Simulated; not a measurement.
TeO2:
```xyz
12
Lattice="4.2952 0.0000 0.0000 0.0000 4.9404 0.0000 0.0000 0.0000 8.5650" Properties=species:S:1:pos:R:3 pbc="T T T"
Te     1.5582     0.1397     5.1526
Te     0.5894     4.8007     0.8701
Te     3.7058     2.3305     3.4124
Te     2.7370     2.6099     7.6949
O      3.3417     0.6939     4.6256
O      3.1011     4.2464     0.3431
O      1.1941     1.7762     3.9394
O      0.9535     3.1641     8.2219
O      0.7755     3.8089     2.4434
O      1.3721     1.1314     6.7259
O      2.9231     3.6016     6.1216
O      3.5197     1.3388     1.8391
```

Tensor components refer to the Cartesian frame of this cell.

Task: Give the high-frequency dielectric tensor and the Born effective charge tensors of the independent atoms from DFPT, plane-wave PAW PBEsol.

Result: 
ε∞:
```
5.50  0.00  0.00
0.00  5.06  0.00
0.00  0.00  5.71
```
Z* of atom 1 (Te), rows: field, columns: displacement, in e:
```
 4.78  -1.09   0.66
-1.07   4.25  -0.32
 0.21  -1.39   4.97
```
Z* of atom 5 (O), rows: field, columns: displacement, in e:
```
-3.36  -0.87   0.62
-0.12  -1.86   0.50
 0.81   1.59  -1.91
```
Z* of atom 9 (O), rows: field, columns: displacement, in e:
```
-1.41  -0.27   0.08
-0.73  -2.39   1.21
 0.52   1.49  -3.07
```

Space group P2_12_12_1. The first step of the workflow began from a Materials Project structure, measured or hypothetical; the Crystallography Open Database files this formula in space group No. 19, but the cells were not matched. Its standing as an ambient phase is unchecked. The PBEsol relaxation kept the symmetry of its start; its stability against distortions is not shown here. Scalar-relativistic: spin–orbit coupling is off unless named, which matters more the heavier the elements.

Potentials: the earlier of the program's two PAW sets. The files were generated under PBE; for other functionals the program regenerates the frozen cores, and for LDA and PBEsol the local potential too.
